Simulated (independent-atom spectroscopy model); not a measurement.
Calculated for a thin film: kinematic factor at the mean atomic weight, Rutherford cross section in the laboratory frame with L'Ecuyer screening, area = atoms × cross section. Energy loss, isotope splitting and nuclear resonances are left out, resolution is ideal, and atoms about as light as the ion give no peak. Conditions: 0.1 MeV ¹H ions, scattering angle 150°.

Q: Which composition gives this spectrum?

| energy (keV) | relative intensity |
| --- | --- |
| 85.7 | 0.54 |
| 98.1 | 100.0 |

In this model the signal per atom, relative to the largest, is 0.0272 for the peak at 85.7, 1.00 for the peak at 98.1.

A. MgAu₅
B. MgAu
C. Mg₂Au
D. MgAu₃

A: A. Assignments: 85.7 Mg, 98.1 Au. Intensity over signal per atom gives Mg 0.54/0.0272 ≈ 20, Au 100.0/1.00 ≈ 100, in the ratio 1 : 5.
